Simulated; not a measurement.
**Relaxing a structure of ZnCu**

The start is a database structure of ZnCu (Materials Project). The cell and all atomic positions are relaxed at zero pressure with PBE (plane waves to 420 eV, PAW, scalar-relativistic). The first steps use a coarse 11×11×11 k-mesh.

Starting cell:
```
CELL_PARAMETERS angstrom
      2.92055     0.00000     0.00000
      0.00000     2.92055     0.00000
      0.00000     0.00000     2.92055
ATOMIC_POSITIONS crystal
  Zn 0.50000 0.50000 0.50000
  Cu 0.00000 0.00000 0.00000
```

Problem. What pressure does the first self-consistent step give?

Solution. +5.5 GPa (positive: the cell is compressed).

Problem. By how much does the energy per atom fall from start to end?

Solution. 0.01 eV/atom.

Problem. How do the shortest distances between atoms change?

Solution. The closest pairs of elements (up to four, under 3.6 Å), start → end: Cu–Zn 2.53 → 2.57 Å; Zn–Zn 2.92 → 2.96 Å; Cu–Cu 2.92 → 2.96 Å.

The space group stays Pm-3m (No. 221) (the run could not lower it); the end is CsCl type, with 2 atoms in the primitive cell. Final values are on a 16×16×16 k-mesh of the relaxed cell. No spin polarisation in the result.

The run could not lose the symmetry of its start; a randomly shaken copy of 2 atoms returns to this structure.

All atoms sit on sites fixed by symmetry, so only the cell could relax.
